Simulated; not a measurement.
Relaxed-ion elastic tensor of MgSe (rock salt, Fm-3m) in GPa (Voigt order), PBE (plane waves, PAW); density 4.10 g/cm³, 20.89 Å³ per atom.

```
 114  33.9  33.9   0.0   0.0   0.0
33.9   114  33.9   0.0   0.0   0.0
33.9  33.9   114   0.0   0.0   0.0
 0.0   0.0   0.0  42.4   0.0   0.0
 0.0   0.0   0.0   0.0  42.4   0.0
 0.0   0.0   0.0   0.0   0.0  42.4
```

Problem. Is the crystal mechanically stable?

Solution. Yes: the smallest eigenvalue of C is 42.4 GPa.

Problem. Work out the Voigt, Reuss and Hill averages.

Solution. K_V = 60.7, K_R = 60.7, K_H = 60.7; G_V = 41.5, G_R = 41.4, G_H = 41.4 GPa.

Problem. Give Young's modulus, Poisson's ratio, Pugh's ratio and the universal anisotropy index.

Solution. E = 9KG/(3K + G) = 101 GPa; ν = 0.22; K/G = 1.46 (brittle by the Pugh limit of 1.75); A_U = 5G_V/G_R + K_V/K_R − 6 = 0.00.

Problem. Estimate the sound speeds and the Debye temperature.

Solution. v_l = √((K + 4G/3)/ρ) = 5310 m/s, v_t = √(G/ρ) = 3180 m/s, mean 3520 m/s; Θ = (h/k)(3n/4πV)^(1/3) v_m = 380 K.

Problem. Give the Zener ratio and Young's modulus along [100], [110] and [111].

Solution. A = 2C44/(C11 − C12) = 1.06; 1/E = S11 − 2(S11 − S12 − S44/2)Γ with Γ = 0, 1/4, 1/3 gives 98.6, 102, 103 GPa.

The cell was relaxed with PBE under the symmetry of its start; phonons on a q-mesh show no instability. The volume moved by -28 % from the start of the relaxation.

Potentials: the later of the program's two PAW sets.
